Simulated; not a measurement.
### Question
GaIr3C (anti-perovskite, Pm-3m) is relaxed with the unnamed program at the r²SCAN level (PAW). What lattice parameters of the conventional cell result?

### Answer
a = 4.062 Å.

### Question
Is it a metal or does it have a gap at this level?

### Answer
No gap at this level.

The start of the workflow was typed in or built on a structure type; neither database checked (COD, Materials Project) lists it. Its standing as an ambient phase is unchecked. The r²SCAN relaxation kept the symmetry of its start; its stability against distortions is not shown here. No spin polarisation was allowed. Its formation energy is positive at this level, so the cell may be metastable or incomplete. Scalar-relativistic: spin–orbit coupling is off unless named, which matters more the heavier the elements.

Potentials: the earlier of the program's two PAW sets. The files were generated under PBE; for other functionals the program regenerates the frozen cores, and for LDA and PBEsol the local potential too.
